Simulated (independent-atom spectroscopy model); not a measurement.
## X-ray reflectivity of Cu / NbN / GaN

Calculated: specular X-ray reflectivity by Parratt recursion with Névot-Croce roughness and Henke factors; no beam divergence or background; θ is the grazing angle of incidence, not 2θ. Photon energy 10000 eV; layers from the top.

| layer | density (g/cm³) | thickness (nm) | roughness of its top (nm) |
| --- | --- | --- | --- |
| Cu | 8.53 | 6.28 | 0.19 |
| NbN | 7.9 | 22.6 | 0.43 |
| GaN | 6.15 | substrate | 0.43 |

```
θ (°)  log₁₀ R
 0.08    -0.03
 0.11    -0.04
 0.14    -0.05
 0.17    -0.06
  0.2    -0.08
 0.23    -0.10
 0.26    -0.13
 0.29    -0.20
 0.32    -0.55
 0.35    -0.78
 0.38    -1.13
 0.41    -1.28
 0.44    -1.27
 0.47    -1.66
  0.5    -1.75
 0.53    -1.70
 0.56    -2.00
 0.59    -2.30
 0.62    -2.16
 0.65    -2.27
 0.68    -2.67
 0.71    -2.65
 0.74    -2.51
 0.77    -2.71
  0.8    -2.99
 0.83    -2.80
 0.86    -2.73
 0.89    -2.96
 0.92    -3.13
 0.95    -2.96
 0.98    -2.95
 1.01    -3.19
 1.04    -3.36
 1.07    -3.21
  1.1    -3.23
 1.13    -3.49
 1.16    -3.65
 1.19    -3.49
 1.22    -3.51
 1.25    -3.76
 1.28    -3.85
 1.31    -3.66
 1.34    -3.68
 1.37    -3.89
  1.4    -3.93
 1.43    -3.78
 1.46    -3.79
 1.49    -3.99
 1.52    -4.05
 1.55    -3.93
```

The reflectivity stays below one half from 0.32° on. Away from its ends the grid shows 10 minima deeper than 0.02 in log₁₀ R, and log₁₀ R is -3.9 at 1.55°.
